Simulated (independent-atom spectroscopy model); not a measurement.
BaScZn₃GaO₇: ion backscattering

Material: BaScZn₃GaO₇, density 5.326 g/cm³ (from a DFT-relaxed cell). Calculated for a thin film: kinematic factor at the mean atomic weight, Rutherford cross section in the laboratory frame with L'Ecuyer screening, area = atoms × cross section. Energy loss, isotope splitting and nuclear resonances are left out, resolution is ideal, and atoms about as light as the ion give no peak.

Conditions: 2.3 MeV ⁴He ions, scattering angle 150°.

```csv
energy (keV),assignment,relative intensity,kinematic factor,cross section (b/sr)
885,O,12.9,0.3848,0.0643
1648,Sc,14.0,0.7166,0.488
1830,Zn,86.1,0.7955,1.00
1856,Ga,30.7,0.8069,1.07
2063,Ba,100.0,0.8969,3.49
```

Question: How do the shares of the listed intensity compare with the atomic fractions?

Answer: Ba: 41.0 % of the intensity, 7.7 % of the atoms; Zn: 35.3 % of the intensity, 23.1 % of the atoms; Ga: 12.6 % of the intensity, 7.7 % of the atoms; Sc: 5.7 % of the intensity, 7.7 % of the atoms; O: 5.3 % of the intensity, 53.8 % of the atoms. The Rutherford cross section grows roughly as Z².
